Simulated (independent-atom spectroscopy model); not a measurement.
Calculated thin-foil intensities (RBEB ionisation, xraylib yields and rates) for an ideal detector. Only a fixed set of main lines is modelled (Kα, Kβ; from Sc Lℓ, Lη, Lα, Lβ1-4,6,15, Lγ1-3; from Gd Mα and Mβ, which are rough), and Siegbahn partners within 80 eV are merged at their weighted mean. Lines under 0.5 % are left out. Conditions: 60 keV beam, spectrum up to 10 keV.

Question: Which composition gives this spectrum?

| energy (keV) | relative intensity |
| --- | --- |
| 0.277 | 41.3 |
| 1.487 | 47.9 |
| 1.554 | 0.63 |
| 1.645 | 100.0 |
| 1.699 | 29.5 |
| 6.960 | 1.9 |
| 7.893 | 41.5 |
| 8.905 | 3.2 |
| 9.023 | 17.1 |
| 9.163 | 4.1 |
| 9.346 | 7.2 |

In this model the signal per atom, relative to the largest, is 0.248 for the peak at 0.277, 0.479 for the peak at 1.487, 1.00 for the peak at 1.645.

A. Hf₃Al₃C₅
B. Hf₂Al₄C₅
C. Hf₃Al₄C₆
D. Hf₅Al₃C

Answer: A. Assignments: 0.277 C Kα1,2, 1.487 Al Kα1,2, 1.554 Al Kβ1,3, 1.645 Hf Mα1,2, 1.699 Hf Mβ, 6.960 Hf Lℓ, 7.893 Hf Lα1,2, 8.905 Hf Lβ4, 9.023 Hf Lβ1, 9.163 Hf Lβ3, 9.346 Hf Lβ2,15. Intensity over signal per atom gives C 41.3/0.248 ≈ 170, Al 47.9/0.479 ≈ 100, Hf 100.0/1.00 ≈ 100, in the ratio 5 : 3 : 3.
